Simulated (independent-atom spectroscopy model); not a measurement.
# X-ray reflectivity of Bi₂Se₃ / Al / TiSi₂ / SiC

Model calculation of the specular X-ray reflectivity by Parratt recursion with Névot-Croce roughness and Henke factors; no beam divergence or background; θ is the grazing angle of incidence, not 2θ. Photon energy 8047.8 eV; layers from the top.

```
 layer  density (g/cm³)  thickness (nm)  roughness of its top (nm)
Bi₂Se₃             5.82            45.8                       0.59
    Al             2.33            17.7                       0.11
 TiSi₂             3.54              22                       0.16
   SiC             3.21       substrate                       0.12
```

(θ (°), log₁₀ R): (0.060, -0.01), (0.070, -0.02), (0.080, -0.02), (0.090, -0.02), (0.100, -0.03), (0.110, -0.03), (0.120, -0.03), (0.130, -0.03), (0.140, -0.04), (0.150, -0.04), (0.160, -0.05), (0.170, -0.05), (0.180, -0.05), (0.190, -0.06), (0.200, -0.06), (0.210, -0.07), (0.220, -0.08), (0.230, -0.08), (0.240, -0.09), (0.250, -0.10), (0.260, -0.11), (0.270, -0.13), (0.280, -0.15), (0.290, -0.19), (0.300, -0.24), (0.310, -0.34), (0.320, -0.51), (0.330, -0.66), (0.340, -0.72), (0.350, -0.84), (0.360, -1.04), (0.370, -1.22), (0.380, -1.20), (0.390, -1.10), (0.400, -1.11), (0.410, -1.32), (0.420, -1.73), (0.430, -1.82), (0.440, -1.52), (0.450, -1.39), (0.460, -1.44), (0.470, -1.62), (0.480, -1.91), (0.490, -2.15), (0.500, -2.07), (0.510, -1.90), (0.520, -1.83), (0.530, -1.86), (0.540, -1.95), (0.550, -2.05), (0.560, -2.15), (0.570, -2.31), (0.580, -2.53), (0.590, -2.52), (0.600, -2.26), (0.610, -2.07), (0.620, -2.03), (0.630, -2.14), (0.640, -2.42), (0.650, -2.90)

The reflectivity stays below one half from 0.31° on. Away from its ends the grid shows 4 minima deeper than 0.02 in log₁₀ R, and log₁₀ R is -2.9 at 0.65°.
